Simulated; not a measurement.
hypothetical SiGe (CsCl type)

```xyz
2
Lattice="3.1998 0.0000 0.0000 0.0000 3.1998 0.0000 0.0000 0.0000 3.1998" Properties=species:S:1:pos:R:3 pbc="T T T"
Ge     0.0000     0.0000     0.0000
Si     1.5999     1.5999     1.5999
```

These are PBEsol (plane waves to 420 eV, PAW, scalar-relativistic) values and carry that method's errors. DFPT wavenumbers on a 16×16×16 k mesh, in cm⁻¹ and rounded to 5; i marks imaginary ones, q is in fractions of the reciprocal vectors of the cell shown, and the three acoustic modes at Γ are left out. SiGe was placed on the CsCl prototype; in this space group it isn't among the measured cells at hand, so it is a hypothetical phase, unless it forms under other conditions. SiGe was relaxed with its symmetry unable to fall.

Does any mode at Γ, X = (0.5, 0.0, 0.0), M = (0.5, 0.5, 0.0), R = (0.5, 0.5, 0.5) come out imaginary?

Unstable at this level: the lowest mode is 85i cm⁻¹ at M = (0.5, 0.5, 0.0).

Predict the phonon wavenumbers at Γ, X = (0.5, 0.0, 0.0), M = (0.5, 0.5, 0.0), R = (0.5, 0.5, 0.5).


```tsv
q	wavenumbers (cm⁻¹)
Γ	155 (×3)
X = (0.5, 0.0, 0.0)	75 (×2), 120, 120 (×2), 135
M = (0.5, 0.5, 0.0)	85i, 70i, 25i (×2), 170 (×2)
R = (0.5, 0.5, 0.5)	135 (×3), 175 (×3)
```
